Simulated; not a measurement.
HfP₄Si₂:
```xyz
7
Lattice="3.6173 0.0000 0.0000 -1.8086 3.1326 0.0000 0.0000 0.0000 45.0000" Properties=species:S:1:pos:R:3 pbc="T T F"
P      0.0000     2.0884    17.7875
Si     1.8086     1.0442    18.7494
P      1.8086     1.0442    20.9738
Hf     0.0000     0.0000    22.5000
P      0.0000     2.0884    24.0262
Si     0.0000     2.0884    26.2506
P      1.8086     1.0442    27.2125
```
The layer is periodic in x and y and isolated along z.

Relaxed with PBE. Special points in fractions of this cell's reciprocal vectors: Γ (0.000, 0.000, 0.000); M (0.500, 0.000, 0.000); K (0.333, 0.333, 0.000).

List the band energies nearest the Fermi level at these points for PBE with spin–orbit coupling in a plane-wave PAW code.

In eV from the Fermi level; about four levels below and three above (degenerate sets whole), none deeper than 8.9 eV; points with the same levels are listed once.

```
k                    below                above
-  -----------------------  -------------------
Γ  -1.66 -1.66 -1.48 -1.48  0.49 0.49 0.64 0.64
M  -0.47 -0.47 -0.38 -0.38  0.87 0.87 1.07 1.07
K  -1.79 -1.79 -1.78 -1.78  1.71 1.71 1.85 1.85
```

Space group P-3m1 (MA2Z4 (octahedral core, outer Z over the far inner Z)-type). The layer was typed in or built on a layer type; whether it exists free-standing was not checked. Symmetry was held in the PBE relaxation; whether a distortion lowers the energy is not shown. The run is not spin-polarised.

Potentials: the later of the program's two PAW sets.
